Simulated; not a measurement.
Task: Each is relaxed and computed with an electronic-structure code at the r²SCAN level (PAW). Which is the only one with a gap?
A. HfC, CsCl type
B. NbP, CsCl type
C. GaSb, CsCl type
D. MgO, CsCl type

Result: D, MgO, CsCl type. MgO: gap 3.49 eV (indirect); GaSb: metal; HfC: metal; NbP: metal. Constructed cells (a structure type filled with these elements, in neither database checked): GaSb, CsCl type; HfC, CsCl type; NbP, CsCl type. Not the usual ambient phase: MgO, CsCl type; GaSb, CsCl type; HfC, CsCl type; NbP, CsCl type. Unstable at this level: MgO, CsCl type; GaSb, CsCl type; HfC, CsCl type. All cells were relaxed under the symmetry of their starts (and spin orders); stability against distortions was not tested throughout. Rows with no word on spin ran without spin polarisation. Spin–orbit coupling is left out wherever it is not named.

Potentials: the earlier of the program's two PAW sets. The files were generated under PBE; for other functionals the program regenerates the frozen cores, and for LDA and PBEsol the local potential too.
